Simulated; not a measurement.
Theory: DFT PBE, scalar-relativistic, plane waves, PAW. All cells share a 420 eV cutoff and Γ-centred k meshes spaced about 0.3 Å⁻¹ or finer (0.25 for metals, 2π included). No spin polarisation in the final relaxations.

All energies are static (0 K, no zero-point motion). All come from trial cells, and lower structures may exist.

Task: These unrelaxed guesses for Ru2C5 are each relaxed within their symmetry. Order them by the energy at which they end, lowest first.
1.

```
Ru C
1.0
     4.00483    0.00000    0.00000
     0.00000    4.00483    0.00000
     0.00000    0.00000    6.08783
Ru C
2 5
Direct
  0.50000 0.00000 0.80521
  0.00000 0.50000 0.80521
  0.23542 0.00000 0.97924
  0.76458 0.00000 0.97924
  0.00000 0.23542 0.97924
  0.00000 0.76458 0.97924
  0.00000 0.00000 0.32515
```

2.

```
Ru C
1.0
     2.62273    0.00000    0.00000
    -1.31137    2.27135    0.00000
     0.00000    0.00000   26.22732
Ru C
4 10
Cartesian
  1.3114 0.7571 25.1389
  0.0000 1.5142 22.9646
  0.0000 1.5142 1.0884
  1.3114 0.7571 3.2627
  0.0000 1.5142 13.1137
  1.3114 0.7571 13.1137
  0.0000 0.0000 16.5232
  1.3114 0.7571 16.5232
  0.0000 0.0000 9.7041
  0.0000 1.5142 9.7041
  1.3114 0.7571 19.9328
  0.0000 1.5142 19.9328
  0.0000 1.5142 6.2946
  1.3114 0.7571 6.2946
```

3.

```
Ru C
1.0
     2.64322    0.00000    0.00000
    -1.32161    2.28910    0.00000
     0.00000    0.00000   12.91113
Ru C
2 5
Direct
  0.33333 0.66667 0.10700
  0.66667 0.33333 0.89300
  0.00000 0.00000 0.63300
  0.66667 0.33333 0.63300
  0.00000 0.00000 0.36700
  0.33333 0.66667 0.36700
  0.00000 0.00000 0.00000
```

Result: 2 (ends in P-3m1, 0 meV/atom), 3 (ends in P-3m1, 0.34 eV/atom), 1 (ends in P4mm, 0.71 eV/atom). Even the lowest end lies +0.25 eV/atom against the elements.

Weakly bound directions are ill-defined at this level, which has no dispersion term (P-3m1 at 12.9 Å³/atom, P-3m1 at 13.1 Å³/atom, P4mm), and this can change margins and order among such cells. Cells relaxed within their symmetry can be saddle points. Some candidate types were left out of the draw beforehand, so a known form may be missing.

Run times: 6 of the runs behind this (inputs of 7 to 14 atoms; 1 unconverged or failed) lasted 18 s to 2 min of wall time each (median 48 s), on one thread of Intel Xeon Platinum 8259CL (Skylake/Cascade Lake). Launch command: `dft run input.yaml --threads 1 --pin off --max-ram 2560MiB --backend cpu --events-out ev --progress --plain --runs-dir out`. The hosts were shared, and the program was a development build.
